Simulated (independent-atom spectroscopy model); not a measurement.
# X-ray reflectivity of Ag / SiO₂

Model calculation of the specular X-ray reflectivity by Parratt recursion with Névot-Croce roughness and Henke factors; no beam divergence or background; θ is the grazing angle of incidence, not 2θ. Photon energy 6930.3 eV; layers from the top.

| layer | density (g/cm³) | thickness (nm) | roughness of its top (nm) |
| --- | --- | --- | --- |
| Ag | 10.04 | 43.1 | 0.94 |
| SiO₂ | 2.2 | substrate | 0.33 |

```csv
θ (°),log₁₀ R
0.08,-0.02
0.11,-0.02
0.14,-0.03
0.17,-0.04
0.2,-0.05
0.23,-0.06
0.26,-0.07
0.29,-0.08
0.32,-0.09
0.35,-0.11
0.38,-0.13
0.41,-0.15
0.44,-0.20
0.47,-0.27
0.5,-0.45
0.53,-0.70
0.56,-0.96
0.59,-1.11
0.62,-1.40
0.65,-1.35
0.68,-1.74
0.71,-1.73
0.74,-1.71
0.77,-2.24
0.8,-2.05
0.83,-1.98
0.86,-2.57
0.89,-2.47
0.92,-2.21
0.95,-2.65
0.98,-3.12
1.01,-2.50
1.04,-2.64
1.07,-3.73
1.1,-2.96
1.13,-2.73
1.16,-3.25
1.19,-3.98
1.22,-3.01
1.25,-3.07
```

The reflectivity stays below one half from 0.5° on. Away from its ends the grid shows 7 minima deeper than 0.02 in log₁₀ R, and log₁₀ R is -3.1 at 1.25°. Above the critical angle this step would barely resolve the fastest fringes.
